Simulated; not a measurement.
# Data sheet: Si (DFT)

Si:
```
Si
1.0
    1.91196    -5.34821     0.00000
    1.91196     5.34821     0.00000
    0.00000     0.00000    12.65235
Si
12
Cartesian
  1.91196  -2.74922   5.63160
  1.91196   2.74922   7.02075
  1.91196   2.74922  11.95777
  1.91196  -2.74922   0.69458
  1.91196   0.76234   8.31514
  1.91196  -0.76234   4.33721
  1.91196  -0.76234   1.98897
  1.91196   0.76234  10.66338
  1.91196  -5.03996   5.17944
  1.91196   5.03996   7.47291
  1.91196   5.03996  11.50561
  1.91196  -5.03996   1.14673
```

Space group Cmcm (No. 63); conventional cell a = 3.824 Å, b = 10.696 Å, c = 12.652 Å, α = 90.00°, β = 90.00°, γ = 90.00°.

Method: plane-wave PAW PBEsol. The cell and atoms are relaxed at this level. Other levels are named where they apply.

Cell and energy:

- Volume per atom = 21.56 Å³
- Density = 2.16 g/cm³

Electronic structure:

* **Band gap**: 0.39 eV (indirect)
* **Valence-band maximum**: at Y (k = 0.500, 0.500, 0.000)
* **Conduction-band minimum**: on the Γ–Y line, 76 % of the way from Γ (k = 0.380, -0.380, 0.000) (2 equivalent valleys)
* **Smallest direct gap on the standard path**: 0.48 eV
* **Electron effective mass**: 0.13, 0.32, 2.4 mₑ (principal values)
* **Hole effective mass**: 0.14, 0.42, 2.0 mₑ (principal values)
* **HSE06 gap on the PBEsol cell**: 1.03 eV

Mechanics:

- Bulk modulus (Birch–Murnaghan fit) = 80.4 GPa
- Pressure derivative B′ = 4.2
- Elastic constants (relaxed ions, GPa) = C11 = 158, C22 = 196, C33 = 140, C12 = 39.6, C13 = 38.8, C23 = 45.1, C44 = 33.6, C55 = 36.8, C66 = 46.9
- Mechanical stability = stable (all eigenvalues of C positive)
- Hill bulk and shear moduli = 81.5 and 46.5 GPa
- Young's modulus = 117 GPa
- Poisson's ratio = 0.26
- Debye temperature from the elastic constants = 551 K

Dielectric response:

* **Electronic dielectric constant ε∞ (DFPT)**: 13.1 (xx), 14.9 (yy), 11.5 (zz)

Phonons:

- Highest zone-centre frequency = 528 cm^-1
- Zone-centre stability = no imaginary mode at Γ
- Dynamical stability on the path = stable (no imaginary branch)
- Zero-point energy = 59.4 meV/atom
- Vibrational entropy at 300 K = 20.4 J/(K·mol of atoms)

The first step of the workflow began from a Materials Project structure, measured or hypothetical; the Crystallography Open Database copy checked does not list it. It is not the phase usual at ambient conditions (space group No. 227). The cell was relaxed with PBEsol under the symmetry of its start.

Potentials: the later of the program's two PAW sets.
